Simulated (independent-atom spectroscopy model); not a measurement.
Model calculation of the angle-resolved photoelectron peak ratio of a uniform film on a substrate, with effective attenuation lengths from TPP-2M inelastic mean free paths (nominal band gaps) corrected for elastic scattering by the single-scattering albedo, Dirac-Hartree-Slater cross sections, magic-angle geometry in the dipole approximation. Angles are from the surface normal. Film Ga₂O₃ (5.23 g/cm³) on MgO (3.58 g/cm³), photon energy 5414.7 eV, peaks Ga 2s (film) and Mg 1s (substrate).

Attenuation lengths: 5.69 nm for the film peak in the film, 5.68 nm for the substrate peak in the film and 7.19 nm in the substrate.

Q: The model is R = R∞·[1 − exp(−d/(L_f cos θ))]/exp(−d/(L_s cos θ)), with L_f and L_s the lengths of the film and substrate peaks in the film, and R∞ = 0.7738 the ratio of the two bulk signals. How thick is the film?

```tsv
emission angle (°)	film/substrate ratio
0	0.365
10	0.372
20	0.394
30	0.436
40	0.508
45	0.563
50	0.639
55	0.745
```

A: d = 2.2 nm. At normal emission 1 − exp(−d/L_f) = 0.321 and exp(−d/L_s) = 0.679, which gives R ≈ 0.365.
